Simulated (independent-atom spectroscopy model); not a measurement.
Angle-resolved photoemission from 2 nm Al on GaN

Calculated: angle-resolved photoelectron peak ratio of a uniform film on a substrate, with effective attenuation lengths from TPP-2M inelastic mean free paths (nominal band gaps) corrected for elastic scattering by the single-scattering albedo, Dirac-Hartree-Slater cross sections, magic-angle geometry in the dipole approximation. Angles are from the surface normal. Film Al (2.41 g/cm³) on GaN (6.15 g/cm³), photon energy 1486.7 eV, peaks Al 2s (film) and Ga 2p3/2 (substrate).

Attenuation lengths: 2.87 nm for the film peak in the film, 0.962 nm for the substrate peak in the film and 0.707 nm in the substrate.

The ratio is R = R∞·[1 − exp(−d/(L_f cos θ))]/exp(−d/(L_s cos θ)), with L_f and L_s the first two lengths and R∞ = 0.1750 the ratio of the bulk signals, which holds the third.

| emission angle (°) | film/substrate ratio |
| --- | --- |
| 0 | 0.702 |
| 10 | 0.732 |
| 20 | 0.837 |
| 30 | 1.07 |
| 40 | 1.58 |
| 45 | 2.07 |
| 50 | 2.94 |
| 55 | 4.61 |
